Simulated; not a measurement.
An input:

Input:
```yaml
crystal:
  lattice:
    - [2.5770000149, 1.4878316523, 4.594333]
    - [-2.5770000149, 1.4878316523, 4.594333]
    - [0.0, -2.9756633046, 4.594333]
  atoms:
    - { symbol: Li, position: [0.7192, 0.7192, 0.7192] }
    - { symbol: Li, position: [0.2192, 0.2192, 0.2192] }
    - { symbol: Ta, position: [0.9991, 0.9991, 0.9991] }
    - { symbol: Ta, position: [0.4991, 0.4991, 0.4991] }
    - { symbol: O, position: [0.6363, 0.88073, 0.27357] }
    - { symbol: O, position: [0.88073, 0.27357, 0.6363] }
    - { symbol: O, position: [0.27357, 0.6363, 0.88073] }
    - { symbol: O, position: [0.1363, 0.77357, 0.38073] }
    - { symbol: O, position: [0.38073, 0.1363, 0.77357] }
    - { symbol: O, position: [0.77357, 0.38073, 0.1363] }
kpoints:
  mp_grid: { grid: [6, 6, 6] }
basis: { xc_grid: 2 }
hamiltonian:
  xc: pbesol
  pseudopotentials: { kind: paw }
scf:
  occupations: { method: gaussian, width: 0.05 }
relax:
  f_tol: 0.02
  max_steps: 150
  cell: {}
output: { eigenvalues: true }
```

Task: How many symmetry operations and irreducible k-points will the run report?

Result: 6 operations, 32 of 216 k-points.

Task: With a cutoff of 420 eV, how many plane waves at Γ?

Result: 2079.

It took very roughly 100 core-seconds on shared server cores.

Space group R3c. Symmetry was held in the PBEsol relaxation. The run is not spin-polarised. Spin–orbit coupling is left out wherever it is not named.

Potentials: the later of the program's two PAW sets.

The program is a plane-wave DFT code.
